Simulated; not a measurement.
The cell whose phonons are given is a generated cell of Cu: the first start was made by placing the elements on the sites of a structure type, and the end was not matched to a known phase here, so it may be hypothetical. Known forms of Cu include space group No. 225.

Phonons of a relaxed structure of Cu by density-functional perturbation theory (low response-accuracy setting, no LO–TO term) at Γ and zone-boundary points with q components 0 or ½ of the primitive reciprocal vectors. Method: PBEsol (plane waves to 420 eV, PAW, scalar-relativistic). Γ-centred k-mesh 14×14×20, Fermi–Dirac smearing 0.05 eV. The values are rounded to 5 cm⁻¹; in metals and narrow-gap cells they move by 10 % and more with mesh and smearing.

```yaml
crystal:
  lattice:
    - [4.04910, 0.00000, 0.00000]
    - [-2.02455, 3.50663, 0.00000]
    - [0.00000, 0.00000, 2.43322]
  atoms:
    - { symbol: Cu, position: [0.00000, 0.00000, 0.00000] }
    - { symbol: Cu, position: [0.33333, 0.66667, 0.50000] }
    - { symbol: Cu, position: [0.66667, 0.33333, 0.50000] }
```

Space group P6/mmm (No. 191).

```csv
q,wavenumbers (cm⁻¹; i marks imaginary)
Γ,"85i, 0 (×3), 130, 175 (×2), 260 (×2)"
"M (½, 0, 0)","55i, 40, 95, 105, 135, 140, 185, 235, 280"
"A (0, 0, ½)","80 (×2), 140 (×2), 220, 245, 260, 265 (×2)"
"L (½, 0, ½)","75, 130, 135, 165, 210, 225, 240, 265 (×2)"
```

It is dynamically unstable: imaginary modes at Γ (85i cm⁻¹), M (½, 0, 0) (55i cm⁻¹).

Following the mode at Γ: The pattern moves Cu by 1.00 (largest amplitude of each element, relative to the largest of all) and lowers the symmetry to P-3m1 (No. 164) in a cell of 3 atoms. On relaxation it does not go back: it reaches Im-3m (No. 229), bcc (W type), 0.05 eV/atom below the parent; volume -1.4 %. This is no minimum: bcc Cu is itself unstable to a tetragonal shear towards fcc, which the trigonal symmetry of this start does not allow.

Space group Im-3m (No. 229); a = b = c = 2.832 Å, α = β = γ = 90.00°

| atom | site | symmetry | x | y | z |
|---|---|---|---|---|---|
| Cu | 2a | m-3m | 0.0000 | 0.0000 | 0.0000 |
(The calculation used a cell of 1 atom; values per cell refer to that cell.)

Following the mode at M (½, 0, 0): The pattern moves Cu by 1.00 (largest amplitude of each element, relative to the largest of all) and lowers the symmetry to Pmmn (No. 59) in a cell of 6 atoms. On relaxation it does not go back: it reaches Fm-3m (No. 225), fcc (Cu type), 0.09 eV/atom below the parent; volume -1.8 %.

```cif
data_Cu4
_chemical_formula_sum 'Cu4'
_space_group_name_H-M_alt 'Fm-3m'
_space_group_IT_number 225
_space_group_name_Hall '-F 4 2 3'
_cell_length_a 3.56360
_cell_length_b 3.56360
_cell_length_c 3.56360
_cell_angle_alpha 90.000
_cell_angle_beta 90.000
_cell_angle_gamma 90.000
loop_
_atom_site_label
_atom_site_type_symbol
_atom_site_symmetry_multiplicity
_atom_site_Wyckoff_symbol
_atom_site_fract_x
_atom_site_fract_y
_atom_site_fract_z
_atom_site_occupancy
Cu1 Cu 4 a 0.00000 0.00000 0.00000 1
```
(The calculation used a cell of 1 atom; values per cell refer to that cell.)

No spin polarisation in the result.
